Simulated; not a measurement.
Ta3Ru: stable or not

It was reached by relaxing an invented guess, and it needn't be the stable form of this composition.

These are results of DFT PBE, scalar-relativistic, plane waves, PAW, not measurements. Cutoff 420 eV, Γ-centred 14×14×8 mesh (4-atom cell), Gaussian smearing of 0.10 eV, no spin polarisation.

```xyz
4
Lattice="3.2203 0.0000 0.0000 0.0000 3.2203 0.0000 0.0000 0.0000 6.5798" Properties=species:S:1:pos:R:3 pbc="T T T"
Ta    0.0000    0.0000    4.9830
Ta    0.0000    0.0000    1.5968
Ta    1.6101    1.6101    3.2899
Ru    1.6101    1.6101    0.0000
```

Energies over the elements count from the elements' standard structures at the same level, with no fitted energy shifts.

Q: These tests were run: energy against the elements; phonons on a 2×2×1 q mesh; elastic tensor. What do they show?

A:

```json
{"test": "energy against the elements", "result": "−0.27 eV/atom"}
{"test": "phonons on a 2×2×1 q mesh", "result": "no imaginary mode on the mesh"}
{"test": "elastic tensor", "result": "least eigenvalue 93 GPa"}
```

It fails none of these tests. Whether a mixture of other phases lies lower isn't tested here.

Spin–orbit coupling, which can matter for Ta, is left out. The run for the phonons used a 14×14×8 k mesh and Fermi–Dirac smearing of 0.15 eV. The run for the elastic tensor used a 14×14×8 k mesh and Fermi–Dirac smearing of 0.15 eV.

Wall-clock times, where recorded: PBE single point (2 runs, 4 atoms), 4.8 to 23 s each; PBE cell relaxation (3 runs, 4 atoms), 32 s to 2.7 min each; PBE elastic-constant run (4 atoms), 32 min; PBE phonon run, 45 min. They ran on one thread of AMD EPYC (Zen 3). Each time covers all that its run computed. The hosts were shared, and the program was a development build.
